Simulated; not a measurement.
Formation energies at 0 K from the unnamed program at the PBE level (PAW), against the elements in the same set-up, with no fitted corrections:

```csv
phase,ΔH_f (eV/atom)
"Sn3O4, Pbam (Sn on 4h, Sn on 2c, O on 4g, O on 4h)",-1.340
"SnO, zinc blende",-0.789
"SnO2, P4_2/nmc (Sn on 2a, O on 4d)",-1.437
```

**Question.** Is SnO2, P4_2/nmc (Sn on 2a, O on 4d) stable against these phases and the elements?

**Answer.** The lowest competing mixture is 0.78 Sn3O4 + 0.22 O (fractions of atoms) at -1.043 eV/atom, so it lies 395 meV/atom below it and is stable within this set. The set leaves out rutile SnO2, the usual phase, and litharge-type SnO, so the result doesn't show that this SnO2 cell is the ground state.

Constructed cells (a structure type filled with these elements, in neither database checked): SnO2, P4_2/nmc (Sn on 2a, O on 4d); Sn3O4, Pbam (Sn on 4h, Sn on 2c, O on 4g, O on 4h). Typed or built starts, not in the databases checked: SnO, zinc blende. Not the usual ambient phase: SnO2, P4_2/nmc (Sn on 2a, O on 4d); SnO, zinc blende. All cells were relaxed under the symmetry of their starts (and spin orders); stability against distortions was not tested throughout. Spin–orbit coupling is left out wherever it is not named.

Potentials: the earlier of the program's two PAW sets.

Formation energies count from the lowest solids of the elements computed at the same level, not from gases.
